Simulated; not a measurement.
Be₅Pt:
```
Be5Pt
1.0
    0.00000     2.94149     2.94149
    2.94149     0.00000     2.94149
    2.94149     2.94149     0.00000
Be Pt
5 1
Cartesian
  4.41224   4.41224   4.41224
  2.20892   3.67407   3.67407
  2.20892   2.20892   2.20892
  3.67407   3.67407   2.20892
  3.67407   2.20892   3.67407
  0.00000   0.00000   0.00000
```

Relaxed with LDA. Special points in fractions of this cell's reciprocal vectors: Γ (0.000, 0.000, 0.000); X (0.500, 0.000, 0.500); U (0.625, 0.250, 0.625); K (0.375, 0.375, 0.750); L (0.500, 0.500, 0.500); W (0.500, 0.250, 0.750).

Q: List the band energies nearest the valence-band maximum at these points for plane-wave PAW LDA.

A: In eV from the valence-band maximum; about four levels below and three above (degenerate sets whole), none deeper than 8.9 eV; points with the same levels are listed once.

```tsv
k	below	above
Γ	-4.18 -0.33 -0.33 -0.33	2.75 3.31 3.31 3.31
X	-4.56 -4.56 -4.33 -4.33 -2.04	0.22 5.09 6.11 6.11
U	-4.17 -3.89 -3.17 -1.73	0.72 3.80 4.62
L	-4.80 -4.80 -3.11 -1.94 -1.94	2.57 2.57 3.48
W	-4.45 -4.33 -3.28 -0.64	0.17 3.52 4.08
```

Space group F-43m. The workflow started from a Materials Project entry (that database holds measured and hypothetical structures alike); the Crystallography Open Database copy checked does not list it. With Be and Pt taken as one species the cell has the higher symmetry Fd-3m, so it may be an ordered model of a mixed-site phase. Its standing as an ambient phase is unchecked. The cell was relaxed with LDA under the symmetry of its start; whether a distortion lowers the energy is not shown. No spin polarisation was allowed. Spin–orbit coupling is left out wherever it is not named.

Potentials: the later of the program's two PAW sets.
